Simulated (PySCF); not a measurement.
## Data sheet of C2H8FGaO (SMILES O.[CH3][Ga]([CH3])[F])

| quantity | value | level | conditions |
|---|---|---|---|
| dipole moment | 2.66 D | B3LYP/def2-TZVP, PySCF | [1] |
| dipole moment | 2.59 D | PBE/def2-TZVP, PySCF | [1] |
| highest occupied level | -7.41 eV | B3LYP/def2-TZVP, PySCF | [1] |
| highest occupied level | -6.35 eV | PBE/def2-TZVP, PySCF | [1] |
| mean static polarisability | 59.0 bohr³ | B3LYP/def2-TZVP, PySCF | [1] |
| mean static polarisability | 61.3 bohr³ | PBE/def2-TZVP, PySCF | [1] |
| orbital gap | 7.15 eV | B3LYP/def2-TZVP, PySCF | [1] |
| orbital gap | 5.60 eV | PBE/def2-TZVP, PySCF | [1] |

[1] gas phase, geometry PBE0-D3(BJ)/def2-SVP.

Read each number with its level of theory.
